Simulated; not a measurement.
TaGe₂: a bulk modulus from differences

The structure comes from a proposed guess, relaxed at this level; another structure or a mixture of phases may lie lower.

Computed with an electronic-structure code, DFT PBE, scalar-relativistic, plane waves, PAW. The final run on the 9-atom cell used 420 eV, a Γ-centred 6×6×6 mesh, 0.10 eV smearing and no spin polarisation.

Space group P6_222 (No. 180). a = 5.008 Å, b = 5.008 Å, c = 6.798 Å, α = 90.00°, β = 90.00°, γ = 120.00°
```csv
atom,site,symmetry,x,y,z
Ta,3d,222,0.5000,0.0000,0.5000
Ge,6j,..2,0.1642,0.3284,0.5000
```

The cell was set to several volumes, with shape and atoms relaxed at each where symmetry leaves them free. Pressure is positive in compression, and energies count from the lowest row. No row has a gap on its mesh.

```tsv
row	V (Å³/atom)	P (GPa)	ΔE (meV/atom)
1	14.436	25.42	139.1
2	14.928	17.38	73.6
3	15.421	?	?
4	15.913	4.85	7.3
5	16.405	0.01	0.0
6	16.897	-4.09	6.4
7	17.389	-7.52	24.4
8	18.045	-11.25	63.1
```

Task: Find B = −V·ΔP/ΔV from rows 4 and 6 and from rows 1 and 2, and from the two its slope B′ and its value B0 at zero pressure.

Result: Rows 4 and 6 give −(15.913 + 16.897)/2 × (-4.09 − (4.85))/(16.897 − 15.913) = 149.0 GPa at a mean pressure of 0.38 GPa. Rows 1 and 2 give −(14.436 + 14.928)/2 × (17.38 − (25.42))/(14.928 − 14.436) = 239.9 GPa at a mean pressure of 21.40 GPa. So B′ = (239.9 − 149.0)/(21.40 − (0.38)) = 4.32 and B0 = 149.0 − 4.32 × (0.38) = 147.4 GPa. A third-order Birch–Murnaghan fit to all the energies gives B0 = 147.9 GPa and B′ = 4.6.

Task: Estimate the pressure and energy of row 3.

Result: From row 5, V0 = 16.405 × (1 + (0.01)/147.4) = 16.406 Å³/atom. Murnaghan's form P = (B0/B′)·[(V0/V)^B′ − 1] gives (147.4/4.32) × [(16.406/15.421)^4.32 − 1] = 10.46 GPa; the computed pressure is 10.59 GPa, so the estimate is off by -0.13 GPa. The work of compression from row 4, with the mean of the two pressures, gives ΔE = 7.3 + (10.46 + 4.85)/2 × (15.913 − 15.421)/160.2 × 1000 = 30.8 meV/atom (1 eV/Å³ = 160.2 GPa); the computed value is 30.9 meV/atom.

Spin–orbit coupling, which can matter for Ta, is left out. All volumes keep the k mesh of the relaxed cell. A later test with randomly moved atoms came back to the same energy, though modes that don't fit the test's cell weren't probed.

Wall-clock times with 9 atoms in the input, where recorded: PBE cell relaxation (2 runs), 46 s to 2.3 min each; PBE fixed-volume relaxation (7 runs), 98 s to 2.3 min each. They ran on one thread of Arm Neoverse V2. Launch command: `dft run input.yaml --threads 1 --pin off --max-ram 2560MiB --backend cpu --events-out ev --progress --plain --runs-dir out`. The times give a sense of scale, and aren't a controlled comparison. The hosts were shared, and the program was a development build.
